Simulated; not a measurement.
## Property card for GaNi₃N

GaNi₃N:
```xyz
5
Lattice="3.7843 0.0000 0.0000 0.0000 3.7843 0.0000 0.0000 0.0000 3.7843" Properties=species:S:1:pos:R:3 pbc="T T T"
Ga     0.0000     0.0000     0.0000
N      1.8922     1.8922     1.8922
Ni     0.0000     1.8922     1.8922
Ni     1.8922     1.8922     0.0000
Ni     1.8922     0.0000     1.8922
```

Space group Pm-3m (No. 221), anti-perovskite; conventional cell a = b = c = 3.7843 Å, α = β = γ = 90.00°.

Method: PBE (plane waves, PAW). The cell and atoms are relaxed at this level. Other levels are named where they apply.

### Cell and energy

Volume per atom: 10.84 Å³
Density: 7.96 g/cm³
Formation energy from the elements (no fitted shifts): -0.12 eV/atom

### Electronic structure

- Electronic character: metallic (no gap)
- Density of states at the Fermi level: 0.39 states/eV per atom (mean over ±0.08 eV)
- Gap with spin–orbit coupling: none (metallic)

### Magnetism

* **Magnetic order**: non-magnetic (starting moments vanished)

### Mechanics

Bulk modulus (Birch–Murnaghan fit): 1940 kbar
Pressure derivative B′: 4.8

A made-up cell: these elements were put on the sites of a structure type; neither database checked (COD, Materials Project) lists it. Its standing as an ambient phase is unchecked. The PBE relaxation kept the symmetry of its start; its stability against distortions is not shown here. The workflow began spin-polarised and lost its moments. The references are the lowest solids computed at this level, not always the standard phases (solids in place of the gases). Scalar-relativistic: spin–orbit coupling is off unless named, which matters more the heavier the elements.

Potentials: the later of the program's two PAW sets.
